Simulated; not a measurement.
CdSiN2:
```
CELL_PARAMETERS angstrom
      1.44888     0.83651     5.47639
     -1.44888     0.83651     5.47639
      0.00000    -1.67303     5.47639
ATOMIC_POSITIONS crystal
  Cd 0.00000 0.00000 0.00000
  Si 0.50000 0.50000 0.50000
  N  0.77386 0.77386 0.77386
  N  0.22614 0.22614 0.22614
```

Relaxed with r²SCAN.

**Question.** Give charges and volumes of the independent atoms from Bader basins, plane-wave PAW r²SCAN.

**Answer.** 

```csv
atom,Bader charge (e),Bader volume (Å³)
Cd1,+1.03,12.9
Si2,+3.10,3.2
N3,-2.06,11.8
```

Space group R-3m. The start of the workflow was typed in or built on a structure type; neither database checked (COD, Materials Project) lists it. Whether it is the stable phase at ambient conditions was not checked. The r²SCAN relaxation kept the symmetry of its start; its stability against distortions is not shown here.

Potentials: the earlier of the program's two PAW sets. The files were generated under PBE; for other functionals the program regenerates the frozen cores, and for LDA and PBEsol the local potential too.
